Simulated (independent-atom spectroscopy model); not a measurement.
# Angle-resolved photoemission from 13 nm BN on MgO

Simulated: angle-resolved photoelectron peak ratio of a uniform film on a substrate, with effective attenuation lengths from TPP-2M inelastic mean free paths (nominal band gaps) corrected for elastic scattering by the single-scattering albedo, Dirac-Hartree-Slater cross sections, magic-angle geometry in the dipole approximation. Angles are from the surface normal. Film BN (2.07 g/cm³) on MgO (3.58 g/cm³), photon energy 5414.7 eV, peaks N 1s (film) and Mg 1s (substrate).

Attenuation lengths: 10.5 nm for the film peak in the film, 8.85 nm for the substrate peak in the film and 7.19 nm in the substrate.

The ratio is R = R∞·[1 − exp(−d/(L_f cos θ))]/exp(−d/(L_s cos θ)), with L_f and L_s the first two lengths and R∞ = 0.1538 the ratio of the bulk signals, which holds the third.

| emission angle (°) | film/substrate ratio |
| --- | --- |
| 0 | 0.475 |
| 10 | 0.490 |
| 20 | 0.538 |
| 30 | 0.639 |
| 40 | 0.840 |
| 45 | 1.02 |
| 50 | 1.29 |
| 55 | 1.76 |
